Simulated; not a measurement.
Ta2Sn2O7 in space group Fd-3m (No. 227; Ta on 16c, Sn on 16d, O on 8b, O on 48f) at seven volumes, PBEsol in a plane-wave PAW code, atoms relaxed at each in a fixed cubic cell. One row is withheld.

```csv
V (Å³/atom),P (GPa),gap on the k-mesh (eV)
12.319,17.53,1.22
12.725,10.94,1.33
13.131,5.11,1.42
13.537,-0.01,1.51
13.944,-4.50,1.59
14.350,?,?
14.756,-11.88,1.72
```

Problem. Fit the shown pressures and predict the withheld one.

Solution. Third-order Birch–Murnaghan: P = (3/2)B₀(x^(7/2) − x^(5/2))[1 + (3/4)(B′ − 4)(x − 1)] with x = (V₀/V)^(2/3). Least squares on the six rows gives V₀ = 13.537 Å³/atom, B₀ = 159.3 GPa, B′ = 3.32. At V = 14.350, x = 0.9619 and P = -8.43 GPa. The run itself gave -8.44 GPa.

Problem. Do the same for the gap.

Solution. A parabola in y = ln(V/V₀) gives E_g = 1.51 + (2.7)y + (-3)y² eV; at y = 0.0583 that is 1.66 eV. The run gave 1.66 eV.

The workflow started from a Materials Project entry (that database holds measured and hypothetical structures alike); the Crystallography Open Database files this formula in space group No. 227, but the cells were not matched. Whether it is the stable phase at ambient conditions was not checked. The PBEsol relaxation kept the symmetry of its start. At this level the phase is dynamically unstable (imaginary phonons). The run is not spin-polarised. Scalar-relativistic: spin–orbit coupling is off unless named, which matters more the heavier the elements.

Potentials: the later of the program's two PAW sets.
